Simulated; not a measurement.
# How far is this GaBSb2 from the hull?

All numbers below come from DFT PBE, scalar-relativistic, plane waves, PAW. All cells share a 420 eV cutoff and Γ-centred k meshes spaced at most about 0.3 Å⁻¹ (about 0.25 or finer for metals, 2π included). No spin polarisation.

Energies over the elements count from the elements' standard structures at the same level, with no fitted energy shifts.

Temperature and zero-point effects are left out. Spin–orbit coupling, which can matter for Sb, is left out.

The competitors are the elements and 2 reference phases of this chemical system (from databases or known types: GaSb, GaSb3), relaxed at the same level; other known phases may be missing.

The candidate was reached from: Ga and B ordered on zinc blende sites.

```cif
data_structure
_symmetry_space_group_name_H-M 'R3m:H'
_symmetry_Int_Tables_number 160
_cell_length_a 4.0479
_cell_length_b 4.0479
_cell_length_c 20.2078
_cell_angle_alpha 90.000
_cell_angle_beta 90.000
_cell_angle_gamma 120.000
_cell_volume 286.76
loop_
_atom_site_label
_atom_site_type_symbol
_atom_site_symmetry_multiplicity
_atom_site_Wyckoff_symbol
_atom_site_fract_x
_atom_site_fract_y
_atom_site_fract_z
_atom_site_occupancy
Ga1 Ga 3 a 0.33333 0.66667 0.16796 1
B1 B 3 a 0.00000 0.00000 0.00109 1
Sb1 Sb 3 a 0.00000 0.00000 0.11455 1
Sb2 Sb 3 a 0.33333 0.66667 0.29974 1
```

Problem. Is it stable, and against what?

Solution. Not stable. Its formation energy is 0.280 eV/atom. The lowest competing mixture at this composition is this:

```csv
phase,space group,source,share of atoms,ΔE_f (eV/atom)
B,-,element,0.2500,0.000
Sb,-,element,0.2500,-0.0015
GaSb,F-43m (No. 216),Materials Project,0.5000,-0.166
```

The lowest database cell of Sb (-0.0015) lies slightly below the reference, hence the non-zero entry.

The mixture lies at -0.083 eV/atom, and the candidate lies 0.36 eV/atom above it. The candidate matches no cell in the subsets of the Crystallography Open Database and the Materials Project at hand. A phase this far over the hull is unlikely to be made.
